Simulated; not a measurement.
An input:

Input:
```yaml
crystal:
  lattice:
    - [2.142670802, -5.2860118196, 0.0]
    - [2.142670802, 5.2860118196, 0.0]
    - [0.0, 0.0, 3.8358279582]
  atoms:
    - { symbol: Y, position: [0.1406154834, 0.8593845166, 0.25] }
    - { symbol: Y, position: [0.8593845166, 0.1406154834, 0.75] }
    - { symbol: Si, position: [0.4245516445, 0.5754483555, 0.25] }
    - { symbol: Si, position: [0.5754483555, 0.4245516445, 0.75] }
kpoints:
  mp_grid: { grid: [10, 10, 11] }
hamiltonian:
  xc: r2scan
  pseudopotentials: { paw: { folder: ./paw }, kind: paw }
scf:
  occupations: { method: gaussian, width: 0.05 }
relax:
  f_tol: 0.01
  max_steps: 60
  cell: { stress_tol: 0.008 }
output: { eigenvalues: true }
```

How many symmetry operations and irreducible k-points will the run report?

8 operations, 186 of 1100 k-points.

With a cutoff of 500 eV, how many plane waves at Γ?

2205.

It took very roughly 5 core-minutes on shared server cores.

Space group Cmcm. The workflow started from a Materials Project entry (that database holds measured and hypothetical structures alike); the Crystallography Open Database copy checked does not list it. Its standing as an ambient phase is unchecked. The cell was relaxed with r²SCAN under the symmetry of its start; its stability against distortions is not shown here. The run is not spin-polarised.

Potentials: the earlier of the program's two PAW sets. The files were generated under PBE; for other functionals the program regenerates the frozen cores, and for LDA and PBEsol the local potential too.

The program is a plane-wave DFT code.
